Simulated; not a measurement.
Relaxed-ion elastic tensor of Mo (bcc (W type), space group No. 229) in GPa (Voigt order), PBEsol (plane waves, PAW); density 10.40 g/cm³, 15.32 Å³ per atom.

|  | 1 | 2 | 3 | 4 | 5 | 6 |
|---|---|---|---|---|---|---|
| 1 | 496 | 173 | 173 | 0.0 | 0.0 | 0.0 |
| 2 | 173 | 496 | 173 | 0.0 | 0.0 | 0.0 |
| 3 | 173 | 173 | 496 | 0.0 | 0.0 | 0.0 |
| 4 | 0.0 | 0.0 | 0.0 | 107 | 0.0 | 0.0 |
| 5 | 0.0 | 0.0 | 0.0 | 0.0 | 107 | 0.0 |
| 6 | 0.0 | 0.0 | 0.0 | 0.0 | 0.0 | 107 |

**Question.** Is the crystal mechanically stable?

**Answer.** Yes: the smallest eigenvalue of C is 107 GPa.

**Question.** Work out the Voigt, Reuss and Hill averages.

**Answer.** K_V = 280, K_R = 280, K_H = 280; G_V = 129, G_R = 124, G_H = 127 GPa.

**Question.** Give Young's modulus, Poisson's ratio, Pugh's ratio and the universal anisotropy index.

**Answer.** E = 9KG/(3K + G) = 330 GPa; ν = 0.30; K/G = 2.21 (ductile by the Pugh limit of 1.75); A_U = 5G_V/G_R + K_V/K_R − 6 = 0.20.

**Question.** Estimate the sound speeds and the Debye temperature.

**Answer.** v_l = √((K + 4G/3)/ρ) = 6570 m/s, v_t = √(G/ρ) = 3490 m/s, mean 3900 m/s; Θ = (h/k)(3n/4πV)^(1/3) v_m = 467 K.

**Question.** Give the Zener ratio and Young's modulus along [100], [110] and [111].

**Answer.** A = 2C44/(C11 − C12) = 0.67; 1/E = S11 − 2(S11 − S12 − S44/2)Γ with Γ = 0, 1/4, 1/3 gives 407, 309, 286 GPa.

**Question.** Solve the Christoffel equation for the three sound speeds along [100], [110], [111].

**Answer.** Eigenvalues of C_ijkl n_j n_l equal ρv². In km/s, slowest first: [100] 3.21, 3.21, 6.90; [110] 3.21, 3.94, 6.52; [111] 3.72, 3.72, 6.38.

Space group Im-3m (bcc (W type)). The PBEsol relaxation kept the symmetry of its start. No spin polarisation was allowed. As this level gives no gap, shear constants depend on the k-mesh and smearing (Fermi–Dirac, 0.1 eV here).

Potentials: the earlier of the program's two PAW sets. The files were generated under PBE; for other functionals the program regenerates the frozen cores, and for LDA and PBEsol the local potential too.
